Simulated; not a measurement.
**A decomposition energy, worked out: ScSi10**

Theory: DFT PBE, scalar-relativistic, plane waves, PAW. All cells share a 420 eV cutoff and Γ-centred k meshes spaced at most about 0.3 Å⁻¹ (about 0.25 or finer for metals, 2π included). No spin polarisation.

Formation energies are uncorrected and refer to the elements' standard structures at the same level.

All energies are static (0 K, no zero-point motion).

A trial structure of ScSi10 (reached from: 5-connected net of one element, guests in its cages; relaxed: space group P-31m (No. 162), a = 5.881 Å, c = 6.452 Å) has a formation energy of 0.259 eV/atom. It holds Si–Si bonds in all directions (shortest 2.39 Å). At its composition the lowest mixture among the elements and 3 reference phases computed alike (others may be missing) consists of these:

| phase | source | ΔE_f (eV/atom) |
| --- | --- | --- |
| Si (solid) | element | -0.001 |
| ScSi (Cmcm) | Materials Project | -0.839 |

The lowest database cell of Si (-0.001) lies slightly below the reference, hence the non-zero entry.

Task: Write the balanced decomposition and find its energy per atom, per formula unit and per mole of formula units.

Result: Balancing Sc and Si gives ScSi10 → 9 Si + ScSi. The left side holds 11 atoms, and the products take 9/11 (Si) and 2/11 (ScSi) of them. The mixture therefore lies at 9/11 × (-0.001) + 2/11 × (-0.839) = -0.153 eV/atom. The reaction energy is -0.153 − (0.259) = -0.412 eV/atom. Times 11 atoms that is -4.532 eV per ScSi10, and times 96.485 it is -437 kJ per mole of ScSi10. Decomposition is downhill, so the trial structure is unstable against this mixture.
